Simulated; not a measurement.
## Li2Pt single point

The input, for the program (plane waves, PAW):

```yaml
crystal:
  lattice:
    - [3.133947, 0.0, 0.0]
    - [-1.566973, 2.714078, 0.0]
    - [0.0, 0.0, 4.447896]
  atoms:
    - { symbol: Pt, position: [0.0, 0.0, 0.0] }
    - { symbol: Li, position: [0.33333, 0.66667, 0.2492] }
    - { symbol: Li, position: [0.66667, 0.33333, 0.7508] }
  symmetry: { tolerance: 0.0003 }
kpoints:
  mp_grid: { grid: [9, 9, 6], shift: [0, 0, 0] }
  band_path:
    path:
      - [0.0, 0.0, 0.0]
      - [0.5, 0.0, 0.0]
      - [0.33333333, 0.33333333, 0.0]
      - [0.0, 0.0, 0.0]
      - [0.0, 0.0, 0.5]
      - [0.5, 0.0, 0.5]
      - [0.33333333, 0.33333333, 0.5]
      - [0.0, 0.0, 0.5]
      - [0.5, 0.0, 0.5]
      - [0.5, 0.0, 0.0]
      - [0.33333333, 0.33333333, 0.5]
    npoints: 6
magnetization:
  spin_polarized: false
scf:
  occupations: { method: cold, width: 0.065 }
  lower_state_search: "off"
  max_iter: 200
hamiltonian:
  pseudopotentials: { kind: paw }
  xc: pbe
basis:
  ecutwfc: 420
  fft_grid_basis: typed
output:
  forces: true
  stress: true
  eigenvalues: true
  bader: true
  populations: true
  elf: true
  write_potential: true
  volumetric_format: npy
  dos:
    e_range: [-12, 8]
    de: 0.05
    projected: { site_lists: { Li: [Li], Pt: [Pt] } }
checkpoint:
  read: saved_state
```

The saved state is an earlier solution for the same cell, perhaps on another mesh. 

Excerpt of what it printed:

```
Free energy (F): -12931.0547 eV
Harris-Foulkes:  -12931.0547 eV  (|F-HF|=5.84e-9)
Internal energy: -12931.0551 eV  (E = F + TS)
E sigma→0 (E₀):  -12931.0549 eV
Entropy (-TS):   0.0004 eV (0.140 meV/atom)
Fermi energy:    11.0748 eV
--- Per-component energies (eV) ---
  E_band       = -464.9924
  E_kinetic    = 697.8428
  E_local      = -2908.0806  (includes V_loc(G=0)·N_el)
  E_nonlocal   = 137.3623
  E_hartree    = 1131.1425
  E_xc         = -287.3057
  E_vxc        = -335.7910  (∫ρ·V_xc dr)
  E_paw        = -9498.9061  (= ΣΔE_a)
  E_vpaw       = -318.6105  (= ΣTr[D̂ρ^β])
  E_aug_tail   = 0.0003  (compensation charges beyond the density's cutoff)
  E_ewald      = -2203.1106
  E_smearing   = 0.0004  (= −TS)
--- Stress (GPa, compression-positive) ---
       36.0395       0.0000       0.0000
        0.0000      36.0395       0.0000
        0.0000       0.0000      29.8757
  P = ⅓ Tr σ = 33.9849 GPa (339.849 kbar)
--- Löwdin populations: 3 sites ---
  site symbol       q [e]
     0     Pt     18.6180
     1     Li      2.5588
     2     Li      2.5588
  spilling = 0.0110 (of n_electrons = 24.0000)
--- Bader charges: 3 sites ---
  site symbol  charge [e]  shift [e]
     0     Pt     -1.5894     0.0057
     1     Li      0.7947     0.0028
     2     Li      0.7947     0.0028
```

Origin: a known structure type with other elements, at an estimated volume, so it need not be a known compound. Caveats: atoms or cell far from equilibrium.

Timing: the run behind this (3 atoms in its input) needed 22 s on one thread (processor not recorded). The program was a development build.
